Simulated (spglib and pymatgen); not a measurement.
VS2: one structure

A powder of VS2 is hexagonal.

Simulated powder pattern, Cu Kα, λ = 1.54184 Å (kinematic, ideal powder, no thermal factors, no anomalous dispersion; the 18 strongest lines at most, above 1 %, up to 2θ = 90°):

```csv
2θ (°),I/Imax (%)
14.02,100
32.43,38
35.49,14
39.01,77
42.96,1.6
48.87,53
57.85,24
58.45,7.1
59.85,10
67.90,3.6
68.45,6.5
69.73,1.6
71.99,11
74.70,1.4
75.22,1.7
79.05,12
84.31,1.9
86.83,14
```

Question: Index the lines and give the lattice centring and cell parameters.

Answer: Centring P, a = b = 3.1878 Å, c = 12.6317 Å, α = β = 90.00°, γ = 120.00°. Lines: 14.02° (0002), 32.43° (1 0 -1 0), 35.49° (1 0 -1 2), 39.01° (1 0 -1 3), 42.96° (0006), 48.87° (1 0 -1 5), 57.85° (1 1 -2 0), 58.45° (0008), 59.85° (1 1 -2 2), 67.90° (2 0 -2 0), 68.45° (1 0 -1 8), 69.73° (2 0 -2 2), 71.99° (2 0 -2 3), 74.70° (1 1 -2 6), 75.22° (0 0 0 10), 79.05° (2 0 -2 5), 84.31° (1 0 -1 10), 86.83° (1 1 -2 8). The structure behind the pattern has space group P6₃/mmc (No. 194); the lines alone need not fix it.

The structure is the DFT-relaxed one (GGA, GGA+U or r2SCAN) of Materials Project entry mp-1013525. Analysis: spglib and pymatgen, 0.01 Å.
